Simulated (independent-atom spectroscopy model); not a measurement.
# X-ray reflectivity of Be / WSe₂ / Cu / Ag / Si

Simulated: specular X-ray reflectivity by Parratt recursion with Névot-Croce roughness and Henke factors; no beam divergence or background; θ is the grazing angle of incidence, not 2θ. Photon energy 10000 eV; layers from the top.

```
layer  density (g/cm³)  thickness (nm)  roughness of its top (nm)
   Be             1.78            11.4                       0.66
 WSe₂             9.11            48.4                       0.33
   Cu             8.61            18.7                       0.15
   Ag             9.07            2.94                       0.92
   Si             2.33       substrate                        0.6
```

```tsv
θ (°)	log₁₀ R
0.06	0.00
0.07	0.00
0.08	0.00
0.09	0.00
0.1	0.00
0.11	0.00
0.12	0.00
0.13	0.00
0.14	0.00
0.15	-0.01
0.16	-0.01
0.17	-0.01
0.18	-0.01
0.19	-0.02
0.2	-0.02
0.21	-0.03
0.22	-0.04
0.23	-0.05
0.24	-0.06
0.25	-0.07
0.26	-0.08
0.27	-0.09
0.28	-0.11
0.29	-0.13
0.3	-0.18
0.31	-0.36
0.32	-0.49
0.33	-0.78
0.34	-0.77
0.35	-0.90
0.36	-1.04
0.37	-1.26
0.38	-1.08
0.39	-1.20
0.4	-1.69
0.41	-1.50
0.42	-1.43
0.43	-1.76
0.44	-1.88
0.45	-1.75
```

The reflectivity stays below one half from 0.31° on. Away from its ends the grid shows 3 minima deeper than 0.02 in log₁₀ R, and log₁₀ R is -1.8 at 0.45°.
